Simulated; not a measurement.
**Question.** Free-standing sheets of MoP4Si2, MA2Z4 (prismatic core, outer Z over the empty site)-type layer and C6H, diamond (111) sheet of 6 bilayers layer are relaxed with PBE (plane waves, PAW). Aligned at the vacuum level, what band offsets and what type of junction result?

**Answer.** MoP4Si2: VBM -5.26, CBM -4.58 eV; C6H: VBM -3.53, CBM -0.83 eV. Valence offset 1.72 eV (C6H higher), conduction offset 3.75 eV (MoP4Si2 lower): type III (broken gap).

Mismatch of the primitive lattice constants: 3.471 against 2.527 Å, 37.4 %.

Natural alignment of Kohn–Sham levels: no interface dipole, strain or quasiparticle shift.

All cells were relaxed under the symmetry of their starts (and spin orders); stability against distortions was not tested throughout. Rows with no word on spin ran without spin polarisation. Scalar-relativistic: spin–orbit coupling is off unless named, which matters more the heavier the elements. Constructed layers (a layer type filled with these elements): MoP4Si2, MA2Z4 (prismatic core, outer Z over the empty site)-type layer; C6H, diamond (111) sheet of 6 bilayers layer.

Potentials: the later of the program's two PAW sets.
